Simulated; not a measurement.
According to plane-wave PAW r²SCAN+D4, HgI$_{2}$ in the orthorhombic phase (Cmc2_1; Hg on 4a, I on 4a, I on 4a) relaxes to a = 4.735 Å, b = 7.470 Å, c = 13.908 Å. Its formation energy from the elements is -0.34 eV/atom, with no fitted shifts.

It is gapped at this level: 2.28 eV (indirect). Electrons at the band edge weigh 0.54, 1.00, 1.2 mₑ (principal values). The hole mass is 0.57, 1.0, 1.4 mₑ (principal values).

The first step of the workflow began from a Materials Project structure, measured or hypothetical; the Crystallography Open Database files this formula in space group No. 36, but the cells were not matched. Whether it is the stable phase at ambient conditions was not checked. The r²SCAN+D4 relaxation kept the symmetry of its start; its stability against distortions is not shown here. The references are the lowest solids computed at this level, not always the standard phases. Spin–orbit coupling is left out wherever it is not named.

Potentials: the later of the program's two PAW sets.
